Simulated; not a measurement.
### Question
SiO2 in space group P6_3/mmc (No. 194; Si on 2c, O on 4f) is relaxed with PBE (plane waves, PAW). What lattice parameters of the conventional cell result?

### Answer
a = 2.624 Å, c = 11.652 Å.

### Question
Give the free coordinates with the occupied sites.

### Answer
In one choice of origin and axes:

| atom | site | symmetry | x | y | z |
|---|---|---|---|---|---|
| Si | 2c | -6m2 | 0.3333 | 0.6667 | 0.2500 |
| O | 4f | 3m. | 0.6667 | 0.3333 | 0.1567 |

### Question
Is it a metal or does it have a gap at this level?

### Answer
A gap of 3.19 eV, indirect.

The cell is a constructed one: a structure type filled with these elements; the Crystallography Open Database files this formula in space group No. 194, but the cells were not matched. It is not the phase usual at ambient conditions (space group No. 92, 152, 154). The cell was relaxed with PBE under the symmetry of its start; whether a distortion lowers the energy is not shown. The volume moved by 58 % from the start of the relaxation. A crystal of weakly bound layers computed without a dispersion correction: the cell and the soft elastic constants depend strongly on that.

Potentials: the later of the program's two PAW sets.
